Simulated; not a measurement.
Ga$_{2}$Se$_{3}$ in space group Cc (No. 9; Pearson symbol mS20), DFT-PBE with PAW potentials, all energies at zero smearing, with the estimated change up to a 700 eV cutoff added, with one set of potentials and settings (totals compare only within such a set). Cell of 10 atoms (4 Ga, 6 Se): -47952.448 eV.

```tsv
element	reference phase	E (eV/atom)
Ga	Cmce, 4 atoms in the cell	-3783.0209
Se	P3_121, 3 atoms in the cell	-5469.0798
```

Formation energy per atom, worked out: (-47952.448 − 4×(-3783.0209) − 6×(-5469.0798))/10 = -0.589 eV/atom (-57 kJ per mol of atoms), at 0 K, without zero-point energy or fitted corrections.

The workflow started from a Materials Project entry (that database holds measured and hypothetical structures alike); the Crystallography Open Database files this formula in space group No. 9, but the cells were not matched. Whether it is the stable phase at ambient conditions was not checked. Symmetry was held in the PBE relaxation; whether a distortion lowers the energy is not shown. The references are the lowest solids computed at this level, not always the standard phases.

Potentials: the later of the program's two PAW sets.
